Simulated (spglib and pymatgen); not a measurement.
## Mg(AlC)$_{2}$ in P-3m1

```cif
data_C2Al2Mg
_chemical_formula_sum 'Mg1 Al2 C2'
_space_group_name_H-M_alt 'P-3m1'
_space_group_IT_number 164
_space_group_name_Hall '-P 3 2"'
_cell_length_a 3.39065
_cell_length_b 3.39065
_cell_length_c 5.82372
_cell_angle_alpha 90.000
_cell_angle_beta 90.000
_cell_angle_gamma 120.000
loop_
_atom_site_label
_atom_site_type_symbol
_atom_site_symmetry_multiplicity
_atom_site_Wyckoff_symbol
_atom_site_fract_x
_atom_site_fract_y
_atom_site_fract_z
_atom_site_occupancy
Mg1 Mg 1 a 0.00000 0.00000 0.00000 1
Al1 Al 2 d 0.66667 0.33333 0.35001 1
C1 C 2 d 0.33333 0.66667 0.27008 1
```

### Question
What layers does a cut along (100) meet, and what is the surface unit cell?

### Answer
Surface mesh 3.391 Å × 5.824 Å, angle 90.0°, area 19.75 Å². The stacking repeats (up to a lateral shift) every 2.936 Å. Layers (atoms within 0.1 Å grouped), per mesh:

```tsv
layer	height (Å)	atoms	gap to next (Å)
1	0.00	Mg	0.98
2	0.98	C Al	0.98
3	1.96	Al C	0.98
```

The structure is the DFT-relaxed one (GGA, GGA+U or r2SCAN) of Materials Project entry mp-9514. (spglib and pymatgen; tolerance 0.01 Å.)
